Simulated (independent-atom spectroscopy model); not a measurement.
# LiW₂O₆: electron backscattering and penetration

Material: LiW₂O₆, density 7.168 g/cm³ (from a DFT-relaxed cell). Monte Carlo simulation with 6000 electron tracks, free-atom Dirac elastic cross sections and the Joy-Luo stopping power; no straggling, secondaries or channelling.

Input settings:

```yaml
task: "sem"
elements: ["Li", "W", "O"]
counts: [1, 2, 6]
density: 7.168   # g/cm^3
beam_energy: [3, 10, 30]   # keV
tilt: 0   # deg
```

Beam tilt 0° from the normal.

```csv
beam (keV),backscatter coefficient,mean exit energy / beam energy,depth holding 99 % of tracks (nm),median deposition depth (nm),radius holding 90 % of exits (nm)
3,0.35,0.71,78,23,35
10,0.38,0.74,450,140,220
30,0.40,0.74,2600,760,1400
```

Run: 1.2 s of CPU time on 1 thread of Intel(R) Xeon(R) Processor @ 2.60GHz (shared host), peak memory 0.87 GiB.
